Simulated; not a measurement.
Ga:
```cif
data_Ga2
_chemical_formula_sum 'Ga2'
_space_group_name_H-M_alt 'P 1'
_space_group_IT_number 1
_cell_length_a 2.91902
_cell_length_b 2.91902
_cell_length_c 4.82298
_cell_angle_alpha 90.000
_cell_angle_beta 90.000
_cell_angle_gamma 120.000
loop_
_space_group_symop_operation_xyz
  'x, y, z'
loop_
_atom_site_label
_atom_site_type_symbol
_atom_site_fract_x
_atom_site_fract_y
_atom_site_fract_z
_atom_site_occupancy
Ga1 Ga 0.33333 0.66667 0.75000 1
Ga2 Ga 0.66667 0.33333 0.25000 1
```

Relaxed with PBEsol.

Problem. Which orbitals make up the states near the Fermi level in PBEsol in a plane-wave PAW code?

Solution. Within 0.5 eV of the Fermi level: Ga 4p 69 %, Ga 4s 29 %. Projections are on Löwdin-orthogonalised atomic valence shells; empty p or d shells of many metals are not among them.

Problem. Tabulate the density of states.

Solution. States/eV per cell of 2 atoms, in 0.25 eV bins, energy from the Fermi level.

```csv
E (eV),total,Ga 4p,Ga 4s,Ga 3d
-7.85,0.44,0.25,0.19,0.00
-7.60,0.46,0.26,0.20,0.00
-7.35,0.47,0.26,0.20,0.00
-7.10,0.49,0.27,0.21,0.00
-6.85,0.50,0.28,0.22,0.00
-6.60,0.52,0.28,0.23,0.00
-6.35,0.53,0.29,0.24,0.00
-6.10,0.56,0.29,0.26,0.00
-5.85,0.60,0.30,0.29,0.00
-5.60,0.61,0.30,0.30,0.01
-5.35,0.58,0.28,0.30,0.00
-5.10,0.57,0.27,0.30,0.00
-4.85,0.56,0.27,0.28,0.00
-4.60,0.59,0.29,0.29,0.00
-4.35,0.59,0.30,0.29,0.00
-4.10,0.62,0.32,0.30,0.00
-3.85,0.68,0.35,0.33,0.00
-3.60,0.64,0.32,0.31,0.00
-3.35,0.67,0.34,0.32,0.00
-3.10,0.67,0.34,0.32,0.00
-2.85,0.68,0.34,0.33,0.00
-2.60,0.66,0.35,0.30,0.00
-2.35,0.59,0.35,0.23,0.00
-2.10,0.62,0.40,0.20,0.00
-1.85,0.69,0.48,0.20,0.00
-1.60,0.77,0.54,0.22,0.00
-1.35,0.77,0.53,0.23,0.00
-1.10,0.78,0.52,0.25,0.00
-0.85,0.77,0.50,0.25,0.00
-0.60,0.76,0.50,0.24,0.00
-0.35,0.75,0.50,0.23,0.00
-0.10,0.79,0.54,0.23,0.00
0.15,0.80,0.56,0.22,0.00
0.40,0.84,0.60,0.22,0.00
0.65,0.90,0.66,0.22,0.00
0.90,0.89,0.65,0.21,0.00
1.15,0.82,0.60,0.19,0.00
1.40,0.87,0.65,0.19,0.00
1.65,0.86,0.64,0.19,0.00
1.90,0.81,0.60,0.19,0.00
2.15,0.81,0.59,0.19,0.00
2.40,0.79,0.57,0.18,0.00
2.65,0.85,0.63,0.19,0.00
2.90,0.92,0.68,0.20,0.00
3.15,0.91,0.67,0.19,0.00
3.40,0.89,0.66,0.17,0.00
3.65,0.93,0.70,0.17,0.00
3.90,0.92,0.71,0.15,0.00
4.15,0.91,0.70,0.14,0.00
4.40,0.95,0.74,0.15,0.00
4.65,1.07,0.82,0.16,0.00
```

Space group P6_3/mmc (hcp (Mg type)). The start of the workflow was typed in or built on a structure type; neither database checked (COD, Materials Project) lists it. It is not the phase usual at ambient conditions (space group No. 64). Symmetry was held in the PBEsol relaxation. At this level the phase is mechanically unstable. Scalar-relativistic: spin–orbit coupling is off unless named, which matters more the heavier the elements.

Potentials: the earlier of the program's two PAW sets. The files were generated under PBE; for other functionals the program regenerates the frozen cores, and for LDA and PBEsol the local potential too.
